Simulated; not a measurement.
## Al5GaN6 and its competing phases

The calculation used an electronic-structure code, DFT PBE, scalar-relativistic, plane waves, PAW. All cells share a 420 eV cutoff and Γ-centred k meshes spaced at most about 0.3 Å⁻¹ (2π included). No spin polarisation.

Energies over the elements count from the elements' standard structures at the same level (N₂ as a molecule), with no fitted energy shifts.

All energies are static (0 K, no zero-point motion).

The competitors are the elements and 8 reference phases of this chemical system (from databases or known types: Al2GaN3, Al3Ga, Al3GaN4, AlGa3, AlGa3N4, AlGaN2, AlN, GaN), relaxed at the same level; other known phases may be missing.

The candidate was reached from: Al and Ga ordered on rock salt sites.

```cif
data_structure
_symmetry_space_group_name_H-M 'P 1'
_symmetry_Int_Tables_number 1
_cell_length_a 6.4954
_cell_length_b 6.4954
_cell_length_c 4.1054
_cell_angle_alpha 90.000
_cell_angle_beta 90.000
_cell_angle_gamma 143.144
_cell_volume 103.89
loop_
_atom_site_label
_atom_site_type_symbol
_atom_site_fract_x
_atom_site_fract_y
_atom_site_fract_z
_atom_site_occupancy
Al1 Al 0.33235 0.66765 0.00000 1
Al2 Al 0.83333 0.16667 0.50000 1
Al3 Al 0.66765 0.33235 0.00000 1
Al4 Al 0.16667 0.83333 0.50000 1
Al5 Al 0.00000 0.00000 0.00000 1
Ga1 Ga 0.50000 0.50000 0.50000 1
N1 N 0.67029 0.32971 0.50000 1
N2 N 0.16593 0.83407 0.00000 1
N3 N 0.00000 0.00000 0.50000 1
N4 N 0.50000 0.50000 0.00000 1
N5 N 0.32971 0.67029 0.50000 1
N6 N 0.83407 0.16593 0.00000 1
```

Question: Into what would it decompose?

Answer: Its formation energy is -0.974 eV/atom. The lowest competing mixture at this composition is this:

| phase | space group | source | share of atoms | ΔE_f (eV/atom) |
| --- | --- | --- | --- | --- |
| AlN | P6_3mc (No. 186) | COD | 0.8333 | -1.368 |
| GaN | P6_3mc (No. 186) | Materials Project | 0.1667 | -0.443 |

The mixture lies at -1.214 eV/atom, and the candidate lies 0.24 eV/atom above it. The candidate matches no cell in the subsets of the Crystallography Open Database and the Materials Project at hand. A phase this far over the hull is unlikely to be made.
